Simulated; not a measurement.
Ga2NiO4:
```yaml
crystal:
  lattice:
    - [-2.89123, 2.95296, 4.12455]
    - [2.89123, -2.95296, 4.12455]
    - [2.89123, 2.95296, -4.12455]
  atoms:
    - { symbol: Ga, position: [0.61745, 0.86745, 0.75000] }
    - { symbol: Ga, position: [0.38255, 0.13255, 0.25000] }
    - { symbol: Ga, position: [0.00000, 0.50000, 0.50000] }
    - { symbol: Ga, position: [0.50000, 0.50000, 0.00000] }
    - { symbol: Ni, position: [0.00000, 0.50000, 0.00000] }
    - { symbol: Ni, position: [0.00000, 0.00000, 0.50000] }
    - { symbol: O, position: [0.76990, 0.26287, 0.50703] }
    - { symbol: O, position: [0.23010, 0.73713, 0.49297] }
    - { symbol: O, position: [0.25584, 0.26287, 0.99297] }
    - { symbol: O, position: [0.74416, 0.73713, 0.00703] }
    - { symbol: O, position: [0.24912, 0.73427, 0.98516] }
    - { symbol: O, position: [0.75088, 0.26573, 0.01484] }
    - { symbol: O, position: [0.24912, 0.26396, 0.51484] }
    - { symbol: O, position: [0.75088, 0.73604, 0.48516] }
```

Relaxed with r²SCAN. The run started spin-polarised and ended ferromagnetic. Special points in fractions of this cell's reciprocal vectors: Γ (0.000, 0.000, 0.000); X (0.500, 0.500, -0.500); F2 (0.373, 0.627, -0.373); Σ0 (-0.373, 0.373, 0.373); Y0 (0.378, -0.378, 0.378); U0 (0.622, 0.378, -0.378); R (0.000, 0.500, 0.000); W (0.250, 0.250, 0.250); S (0.500, 0.000, 0.000); T (0.000, 0.000, 0.500).

List the band energies nearest the valence-band maximum at these points for DFT-r²SCAN with PAW potentials.

In eV from the valence-band maximum; about four levels below and three above (degenerate sets whole), none deeper than 8.9 eV; points with the same levels are listed once.

| k | below | above |
|---|---|---|
| Γ ↑ | -0.18 -0.15 -0.04 0.00 | 1.56 4.31 4.46 |
| X ↑ | -1.11 -0.99 -0.21 -0.04 | 4.82 5.52 6.71 |
| F2 ↑ | -1.06 -1.02 -0.32 -0.24 | 5.14 5.58 5.70 |
| Y0 ↑ | -1.05 -0.84 -0.50 -0.07 | 4.97 5.19 6.47 |
| R ↑ | -0.65 -0.43 -0.43 -0.39 | 4.42 4.43 6.42 |
| W ↑ | -0.85 -0.85 -0.48 -0.48 | 5.34 5.34 6.16 6.16 |
| S ↑ | -0.86 -0.45 -0.31 -0.10 | 4.05 4.34 6.49 |
| T ↑ | -1.13 -1.13 -0.19 -0.19 | 5.06 5.06 6.76 6.76 |
| Γ ↓ | -0.67 -0.59 -0.58 -0.21 | 1.65 3.42 3.45 |
| X ↓ | -0.60 -0.50 -0.29 -0.21 | 2.45 2.79 3.44 |
| F2 ↓ | -0.69 -0.49 -0.34 -0.29 | 2.67 2.90 3.37 |
| Y0 ↓ | -0.59 -0.56 -0.36 -0.20 | 2.67 2.92 3.40 |
| R ↓ | -0.60 -0.59 -0.48 -0.45 | 3.20 3.24 3.36 |
| W ↓ | -0.63 -0.63 -0.31 -0.31 | 2.88 2.88 3.28 3.28 |
| S ↓ | -0.73 -0.56 -0.56 -0.19 | 3.22 3.23 3.26 |
| T ↓ | -0.51 -0.51 -0.32 -0.32 | 2.64 2.64 3.47 3.47 |

Space group Imma. The first step of the workflow began from a Materials Project structure, measured or hypothetical; the Crystallography Open Database copy checked does not list it. With Ga and Ni taken as one species the cell has the higher symmetry Fd-3m, so it may be an ordered model of a mixed-site phase. Its standing as an ambient phase is unchecked. The cell was relaxed with r²SCAN under the symmetry of its start; its stability against distortions is not shown here. Magnetic state: ferromagnetic, chosen from 2 collinear starts compared on coarse meshes (ties went to the first, and starts can fall back to one state), not a proven ground state. Other orbital occupations within this spin state were not tried. No Hubbard U is applied. Scalar-relativistic: spin–orbit coupling is off unless named, which matters more the heavier the elements.

Potentials: the earlier of the program's two PAW sets. The files were generated under PBE; for other functionals the program regenerates the frozen cores, and for LDA and PBEsol the local potential too.
